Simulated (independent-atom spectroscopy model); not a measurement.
Calculated for a thin film: kinematic factor at the mean atomic weight, Rutherford cross section in the laboratory frame with L'Ecuyer screening, area = atoms × cross section. Energy loss, isotope splitting and nuclear resonances are left out, resolution is ideal, and atoms about as light as the ion give no peak. Conditions: 1 MeV ⁴He ions, scattering angle 170°.

Q: Which composition gives this spectrum?

| energy (keV) | relative intensity |
| --- | --- |
| 665 | 3.4 |
| 818 | 65.7 |
| 847 | 100.0 |
| 871 | 22.6 |

In this model the signal per atom, relative to the largest, is 0.150 for the peak at 665, 0.484 for the peak at 818, 0.736 for the peak at 847, 1.00 for the peak at 871.

A. KInMo₆Se₆
B. K₂In₂Mo₅Se₈
C. K₂In₂Mo₁₂Se₇
D. K₂In₂Mo₅Se₁₂

A: A. Assignments: 665 K, 818 Se, 847 Mo, 871 In. Intensity over signal per atom gives K 3.4/0.150 ≈ 23, Se 65.7/0.484 ≈ 140, Mo 100.0/0.736 ≈ 140, In 22.6/1.00 ≈ 23, in the ratio 1 : 6 : 6 : 1.
